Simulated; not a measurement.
ScF$_{3}$ (ReO3 type, Pm-3m), a = b = c = 4.0205 Å, α = β = γ = 90.00°.

Relaxed with PBEsol.

Give the optical modes at the zone centre with their infrared activity from DFPT, PBEsol in a plane-wave PAW code.

Transverse frequencies, without the LO–TO term; a row sums one degenerate level.

```csv
ω (cm⁻¹),degeneracy,IR ((D/Å)²/amu),activity,symmetry
130,3,0.00,IR-inactive,T2u
192,3,12.92,IR,T1u
447,3,41.13,IR,T1u
```

How high does the top mode go among those that the LO–TO term moves?

661 cm⁻¹ for q along x.

The first step of the workflow began from a Materials Project structure, measured or hypothetical; the Crystallography Open Database files this formula in space group No. 221, but the cells were not matched. Whether it is the stable phase at ambient conditions was not checked. The cell was relaxed with PBEsol under the symmetry of its start; phonons on a q-mesh show no instability. The run is not spin-polarised.

Potentials: the later of the program's two PAW sets.
